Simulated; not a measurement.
CrPdO₂ in space group C2/m (No. 12; Cr on 2b, Pd on 2c, O on 4i), the unnamed program at the PBE level (PAW), all energies at zero smearing, with the estimated change up to a 700 eV cutoff added, with one set of potentials and settings (totals compare only within such a set). Cell of 8 atoms (2 Cr, 2 Pd, 4 O): -22972.054 eV.

| element | reference phase | E (eV/atom) |
|---|---|---|
| Cr | Im-3m, 2 atoms in the cell, spin-polarised | -3377.7530 |
| Pd | Fm-3m, 1 atoms in the cell | -6972.8544 |
| O | C2/m, 4 atoms in the cell, spin-polarised | -565.0000 |

Formation energy per atom, worked out: (-22972.054 − 2×(-3377.7530) − 2×(-6972.8544) − 4×(-565.0000))/8 = -1.355 eV/atom (-131 kJ per mol of atoms), at 0 K, without zero-point energy or fitted corrections.

The workflow started from a Materials Project entry (that database holds measured and hypothetical structures alike); the Crystallography Open Database copy checked does not list it. Whether it is the stable phase at ambient conditions was not checked. The cell lies within 0.15 Å of space group R-3m, so the lower symmetry may be a remainder of the relaxation or due to the spin order. The PBE relaxation kept the symmetry of its start, as lowered by the spin order; whether a distortion lowers the energy is not shown. Spin order of the final state: antiferromagnetic, chosen from 4 collinear starts compared on coarse meshes (ties went to the first, and starts can fall back to one state), not a proven ground state. No Hubbard U is applied. The references are the lowest solids computed at this level, not always the standard phases (solids in place of the gases).

Potentials: the later of the program's two PAW sets.
